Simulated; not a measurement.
The relaxed structure here is a generated cell of WC: the first start was made by placing the elements on the sites of a structure type, and the end was not matched to a known phase here, so it may be hypothetical. Known forms of WC include space group No. 187.

The end point of a relaxation of WC. The numbers are results of r2SCAN (plane waves to 500 eV, PAW, scalar-relativistic), not measurements.

```xyz
2
Lattice="2.7152 0.0000 0.0000 0.0000 2.7152 0.0000 0.0000 0.0000 2.7152" Properties=species:S:1:pos:R:3 pbc="T T T"
W      0.0000     0.0000     0.0000
C      1.3576     1.3576     1.3576
```

Question: Find the space group and the Wyckoff positions (tolerance 0.01 Å).

Answer: Space group Pm-3m (No. 221); a = b = c = 2.715 Å, α = β = γ = 90.00°

```tsv
atom	site	symmetry	x	y	z
W	1a	m-3m	0.0000	0.0000	0.0000
C	1b	m-3m	0.5000	0.5000	0.5000
```

This is the CsCl type.

Question: Give the shortest distances between elements (the closest pairs, up to four, under 3.6 Å).

Answer: C–W 2.35 Å; W–W 2.72 Å; C–C 2.72 Å.

| Property | Result |
|---|---|
| Volume per atom | 10.01 Å³ |
| Band gap | zero (metallic) |
| Density of states at the Fermi level | about 0.30 states/eV/atom (0.05 eV Fermi–Dirac broadening, 17×17×17 k-mesh) |

No spin polarisation in the result.

The run could not lower the symmetry of its start; a shaken copy of this end point relaxes with r2SCAN to P-6m2 (No. 187), 0.97 eV/atom lower.
